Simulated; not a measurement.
SiGe:
```xyz
2
Lattice="3.5564 0.0000 0.0000 -1.7782 3.0799 0.0000 0.0000 0.0000 3.2298" Properties=species:S:1:pos:R:3 pbc="T T T"
Ge     0.0000     0.0000     0.0000
Si     1.7782     1.0266     1.6149
```

Relaxed with PBEsol. Special points in fractions of this cell's reciprocal vectors: Γ (0.000, 0.000, 0.000); M (0.500, 0.000, 0.000); K (0.333, 0.333, 0.000); A (0.000, 0.000, 0.500); L (0.500, 0.000, 0.500); H (0.333, 0.333, 0.500).

Task: List the band energies nearest the Fermi level at these points for the unnamed program at the PBEsol with spin–orbit coupling level (PAW).

Result: In eV from the Fermi level; about four levels below and three above (degenerate sets whole), none deeper than 8.9 eV; points with the same levels are listed once.

```
k                    below                above
-  -----------------------  -------------------
Γ              -0.44 -0.44  0.00 0.00 0.10 0.10
M  -8.46 -8.46 -2.24 -2.24  0.42 0.42 2.15 2.15
K  -8.69 -8.67 -5.44 -5.39  3.35 3.36 3.44 3.44
A                        –  3.11 3.11 3.12 3.12
L  -4.93 -4.93 -4.63 -4.63  1.12 1.12 1.39 1.39
H  -2.03 -1.92 -1.72 -1.71       8.93 8.96 9.70
```

Space group P-6m2. A made-up cell: these elements were put on the sites of a structure type; neither database checked (COD, Materials Project) lists it. Its standing as an ambient phase is unchecked. The PBEsol relaxation kept the symmetry of its start; of distortions, only those at the zone centre were tested.

Potentials: the earlier of the program's two PAW sets. The files were generated under PBE; for other functionals the program regenerates the frozen cores, and for LDA and PBEsol the local potential too.
